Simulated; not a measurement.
One crystal and one scan (scan of one atom of the cell) at two levels, PBEsol (plane waves to 420 eV, PAW, scalar-relativistic) and PBE (plane waves to 420 eV, PAW, scalar-relativistic), each from its own relaxed cell and on its own mesh. The cell shown is that of PBEsol.

Starting cell, CaTiO$_{3}$ (cubic perovskite):

```yaml
crystal:
  lattice:
    - [3.84142, 0.00000, 0.00000]
    - [0.00000, 3.84142, 0.00000]
    - [0.00000, 0.00000, 3.84142]
  atoms:
    - { symbol: Ca, position: [0.00000, 0.00000, 0.00000] }
    - { symbol: Ti, position: [0.50000, 0.50000, 0.50000] }
    - { symbol: O, position: [0.00000, 0.50000, 0.50000] }
    - { symbol: O, position: [0.50000, 0.50000, 0.00000] }
    - { symbol: O, position: [0.50000, 0.00000, 0.50000] }
```

Scan: atom 5 (O, nearest neighbour Ti at 1.921 Å; its periodic images, 3.8 Å or more away, move with it) is displaced along Cartesian [111], direction (0.577, 0.577, 0.577) in Cartesian axes, by s. The other atoms stay.

E stands for the smeared free energy. CaTiO3 is run without spin polarisation. CaTiO3 was relaxed with its symmetry unable to fall. The PAW data are the program's earlier set. This is a high-temperature form of CaTiO3. Percentages come from the unrounded values.

Results of PBEsol:

* **Lattice constant a (Å)**: 3.841
* **Force constant k = d²E/ds² at s = 0 (finite differences) (eV/Å²)**: 6.88
* **Shape of the curve**: a single well with its minimum at or next to zero displacement

### Question
What does PBE give for the same quantities?

### Answer
```json
[
 {"quantity": "Lattice constant a (Å)", "PBE": "3.882", "PBEsol − PBE": "-0.041 (-1.1 %)"},
 {"quantity": "Force constant k = d²E/ds² at s = 0 (finite differences) (eV/Å²)", "PBE": "6.29", "PBEsol − PBE": "+0.59 (+9.5 %)"}
]
```

PBEsol gives the higher value for: force constant k = d²E/ds² at s = 0. PBEsol gives the lower value for: lattice constant a. Both give the same shape of the curve: a single well with its minimum at or next to zero displacement. Neither level is exact: the differences show how much the result hangs on the functional.

(A displaced cell: forces are minus the slopes of the energy, force constants its curvatures, and phonons follow from these.)
